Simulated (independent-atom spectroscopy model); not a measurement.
# B₄C: photoelectron survey

Material: B₄C, density 2.52 g/cm³ (nominal value). Peak areas are calculated for a homogeneous solid (computed cross sections, dipole angular factors, TPP-2M paths, tabulated binding energies of the elements, no chemical shifts). The TPP-2M gap parameter is 2.1 eV. At this photon energy non-dipole terms are ignored and TPP-2M is extrapolated. Listed are full shells bound by more than 14 eV, with kinetic energy above 150 eV and area above 1 % of the strongest (a doublet is listed only if both partners pass the cuts on binding and kinetic energy, and then whole if its stronger partner passes 1 %); Auger lines and the 2s levels of N, O and F are left out, and shallow levels are bands in real solids.

Input settings:

```yaml
task: "xps"
elements: ["B", "C"]
counts: [4, 1]
density: 2.52   # g/cm^3
photon_energy: 5414.7   # eV
source_analyser_angle: 45   # deg
valence_electrons: 16
tpp_gap_parameter: 2.1   # eV
```

Conditions: photon energy 5414.7 eV, 45° between source and analyser.

| binding energy (eV) | assignment | relative intensity |
| --- | --- | --- |
| 18.0 | C 2s | 2.8 |
| 188.0 | B 1s | 100.0 |
| 284.2 | C 1s | 54.7 |

Problem. How do the shares of the listed intensity compare with the atomic fractions?

Solution. B: 63.5 % of the intensity, 80.0 % of the atoms; C: 36.5 % of the intensity, 20.0 % of the atoms. Subshell cross sections and mean free paths differ from peak to peak.
